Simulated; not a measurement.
A relaxation computed with an electronic-structure code, from input to last step.

```yaml
crystal:
  lattice:
    - [-1.8783804426, 1.8783804426, 6.7153224778]
    - [1.8783804426, -1.8783804426, 6.7153224778]
    - [1.8783804426, 1.8783804426, -6.7153224778]
  atoms:
    - { symbol: Hf, position: [0.33022928, 0.33022928, 0.0] }
    - { symbol: Hf, position: [0.66977072, 0.66977072, 0.0] }
    - { symbol: Cu, position: [0.0, 0.5, 0.5] }
    - { symbol: Cu, position: [0.5, 0.0, 0.5] }
    - { symbol: Ge, position: [0.12695092, 0.12695092, 0.0] }
    - { symbol: Ge, position: [0.87304908, 0.87304908, 0.0] }
basis:
  ecutwfc: 420
kpoints:
  mp_grid: { grid: [6, 6, 6] }
hamiltonian:
  xc: pbe
scf:
  occupations: { method: gaussian, width: 0.1 }
  lower_state_search: "off"
output:
  forces: true
  stress: true
  eigenvalues: true
relax:
  adjacent_minimum: "off"
  f_tol: 0.04
  max_steps: 70
  cell: { stress_tol: 0.4 }
```

```bash
dft run input.yaml --threads 1 --pin off --max-ram 2560MiB --backend cpu --events-out ev --progress --plain --runs-dir out
```

The calculation used DFT PBE, scalar-relativistic, plane waves, PAW.

Of 5 frames 5 are shown, positions in Å and forces in eV/Å; the SCF threshold varies from step to step. Steps run on the plane waves of an earlier cell, with a Pulay correction in the pressure. The basis is chosen afresh for the last frame, the zero of the energies, and at times for earlier ones too; energy and pressure can step there, also at an unchanged geometry. Where two frames share a geometry here, they differ by under 2 meV/atom and 0.3 GPa.

```xyz
6
Lattice="-1.8784 1.8784 6.7153 1.8784 -1.8784 6.7153 1.8784 1.8784 -6.7153" Properties=species:S:1:pos:R:3:forces:R:3 pbc="T T T" step=1 free_energy_over_end_meV_per_atom=5.77 pressure_GPa=4.15
Hf    0.0000    0.0000    4.4352    0.0000    0.0000   -0.0206
Hf    0.0000    0.0000    8.9955    0.0000    0.0000    0.0206
Cu    1.8784    0.0000    0.0000    0.0000    0.0000    0.0000
Cu    0.0000    1.8784    0.0000    0.0000    0.0000    0.0000
Ge    0.0000    0.0000    1.7050    0.0000    0.0000    0.0133
Ge    0.0000    0.0000   11.7256    0.0000    0.0000   -0.0133
6
Lattice="-1.9034 1.9034 6.8424 1.9034 -1.9034 6.8424 1.9034 1.9034 -6.8424" Properties=species:S:1:pos:R:3:forces:R:3 pbc="T T T" step=2 free_energy_over_end_meV_per_atom=4.36 pressure_GPa=-2.28
Hf    0.0000    0.0000    4.5202    0.0000    0.0000   -0.0974
Hf    0.0000    0.0000    9.1646    0.0000    0.0000    0.0974
Cu    1.9034    0.0000    0.0000    0.0000    0.0000    0.0000
Cu    0.0000    1.9034    0.0000    0.0000    0.0000    0.0000
Ge    0.0000    0.0000    1.7084    0.0000    0.0000    0.3495
Ge    0.0000    0.0000   11.9764    0.0000    0.0000   -0.3495
6
Lattice="-1.8946 1.8946 6.7869 1.8946 -1.8946 6.7869 1.8946 1.8946 -6.7869" Properties=species:S:1:pos:R:3:forces:R:3 pbc="T T T" step=3 free_energy_over_end_meV_per_atom=0.31 pressure_GPa=0.06
Hf    0.0000    0.0000    4.4803    0.0000    0.0000    0.0000
Hf    0.0000    0.0000    9.0935    0.0000    0.0000    0.0000
Cu    1.8946    0.0000    0.0000    0.0000    0.0000    0.0000
Cu    0.0000    1.8946    0.0000    0.0000    0.0000    0.0000
Ge    0.0000    0.0000    1.7177    0.0000    0.0000    0.0956
Ge    0.0000    0.0000   11.8561    0.0000    0.0000   -0.0956
6
Lattice="-1.8946 1.8946 6.7911 1.8946 -1.8946 6.7911 1.8946 1.8946 -6.7911" Properties=species:S:1:pos:R:3:forces:R:3 pbc="T T T" step=4 free_energy_over_end_meV_per_atom=0.15 pressure_GPa=0.02
Hf    0.0000    0.0000    4.4854    0.0000    0.0000    0.0092
Hf    0.0000    0.0000    9.0967    0.0000    0.0000   -0.0092
Cu    1.8946    0.0000    0.0000    0.0000    0.0000    0.0000
Cu    0.0000    1.8946    0.0000    0.0000    0.0000    0.0000
Ge    0.0000    0.0000    1.7288    0.0000    0.0000    0.0025
Ge    0.0000    0.0000   11.8533    0.0000    0.0000   -0.0025
6
Lattice="-1.8946 1.8946 6.7911 1.8946 -1.8946 6.7911 1.8946 1.8946 -6.7911" Properties=species:S:1:pos:R:3:forces:R:3 pbc="T T T" step=5 free_energy_over_end_meV_per_atom=0.00 pressure_GPa=0.01
Hf    0.0000    0.0000    4.4854    0.0000    0.0000    0.0090
Hf    0.0000    0.0000    9.0967    0.0000    0.0000   -0.0090
Cu    1.8946    0.0000    0.0000    0.0000    0.0000    0.0000
Cu    0.0000    1.8946    0.0000    0.0000    0.0000    0.0000
Ge    0.0000    0.0000    1.7288    0.0000    0.0000    0.0024
Ge    0.0000    0.0000   11.8533    0.0000    0.0000   -0.0024
```

Time: 75 s on 1 thread of Arm Neoverse V1, on a shared host, peak memory 0.5 GiB.

The k mesh is coarse. Spin–orbit coupling is left out, which can shift energies with elements as heavy as these.